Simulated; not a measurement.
Consider the following.

Ba (bcc, W type)

```yaml
crystal:
  lattice:
    - [-2.51060, 2.51060, 2.51060]
    - [2.51060, -2.51060, 2.51060]
    - [2.51060, 2.51060, -2.51060]
  atoms:
    - { symbol: Ba, position: [0.00000, 0.00000, 0.00000] }
```

The volume is varied about the relaxed value V₀ at fixed cell shape. Symmetry pins the atoms to their sites.

Calculation: PBE (plane waves to 420 eV, PAW, scalar-relativistic). k mesh 13×13×13 (Γ-centred), Fermi-Dirac smearing 0.05 eV. E stands for the smeared free energy. Stress and pressure are positive under compression. Ba was relaxed with its symmetry unable to fall. The relaxation of Ba began in Cmcm and ended in this group. ΔE is measured from the relaxed starting cell.

The scan covers V/V₀ from 0.900 to 1.100 in 11 points.

Q: What is ΔE at V/V₀ = 0.900?

A: 20 meV/atom.

Q: What is ΔE at V/V₀ = 1.100?

A: 15 meV/atom.

(Under strain, the slope of the energy per volume gives the stress and its curvature an elastic modulus.)
